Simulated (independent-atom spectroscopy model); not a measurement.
## X-ray reflectivity of MgO / Pd / V / Si

Calculated: specular X-ray reflectivity by Parratt recursion with Névot-Croce roughness and Henke factors; no beam divergence or background; θ is the grazing angle of incidence, not 2θ. Photon energy 17479.3 eV; layers from the top.

```
layer  density (g/cm³)  thickness (nm)  roughness of its top (nm)
  MgO             3.18            8.22                        0.4
   Pd            11.25            18.4                       0.17
    V              5.8              11                       0.98
   Si             2.33       substrate                       0.76
```

(θ (°), log₁₀ R): (0.060, 0.00), (0.070, 0.00), (0.080, 0.00), (0.090, 0.00), (0.100, 0.00), (0.110, 0.00), (0.120, -0.01), (0.130, -0.01), (0.140, -0.01), (0.150, -0.02), (0.160, -0.02), (0.170, -0.03), (0.180, -0.05), (0.190, -0.09), (0.200, -0.15), (0.210, -0.26), (0.220, -0.49), (0.230, -1.21), (0.240, -1.55), (0.250, -0.96), (0.260, -0.90), (0.270, -1.08), (0.280, -1.48), (0.290, -1.87), (0.300, -1.85), (0.310, -1.82), (0.320, -1.90), (0.330, -1.97), (0.340, -1.97), (0.350, -2.01), (0.360, -2.17), (0.370, -2.49), (0.380, -3.04), (0.390, -4.51), (0.400, -3.56), (0.410, -2.88), (0.420, -2.57), (0.430, -2.45), (0.440, -2.48), (0.450, -2.61), (0.460, -2.78), (0.470, -2.81), (0.480, -2.75), (0.490, -2.73), (0.500, -2.80), (0.510, -2.88), (0.520, -2.87), (0.530, -2.79), (0.540, -2.75), (0.550, -2.83)

The reflectivity stays below one half from 0.22° on. Away from its ends the grid shows 5 minima deeper than 0.02 in log₁₀ R, and log₁₀ R is -2.8 at 0.55°.
